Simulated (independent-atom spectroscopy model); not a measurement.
## KCaZrSbO₆: X-ray fluorescence

Material: KCaZrSbO₆, density 4.722 g/cm³ (from a DFT-relaxed cell). Simulated primary fluorescence of a thick homogeneous sample (Sherman equation, xraylib cascade cross sections); no secondary enhancement or detector response. Only a fixed set of main lines is modelled (Kα, Kβ; from Sc Lℓ, Lη, Lα, Lβ1-4,6,15, Lγ1-3; from Gd Mα and Mβ, which are rough), and Siegbahn partners within 80 eV are merged at their weighted mean. Lines under 1 keV or 0.3 % are left out.

Input settings:

```yaml
task: "xrf"
elements: ["K", "Ca", "Zr", "Sb", "O"]
counts: [1, 1, 1, 1, 6]
density: 4.722   # g/cm^3
photon_energy: 20.216   # keV
incidence_angle: 45   # deg
take_off_angle: 45   # deg
```

Conditions: 20.216 keV photons, incidence 45°, take-off 45° from the surface.

```
energy (keV)  assignment  relative intensity  depth (μm)
       3.604    Sb Lα1,2                0.33         3.1
      15.691      Zr Kα2                51.9          30
      15.775      Zr Kα1               100.0          30
      17.662    Zr Kβ1,3                28.5          34
      17.969      Zr Kβ2                 4.2          35
```

The depth is the 1/e sampling depth of each line in this geometry.

No peak is listed for K, Ca, O: its lines are not excited, lie outside the range or fall under the cut.
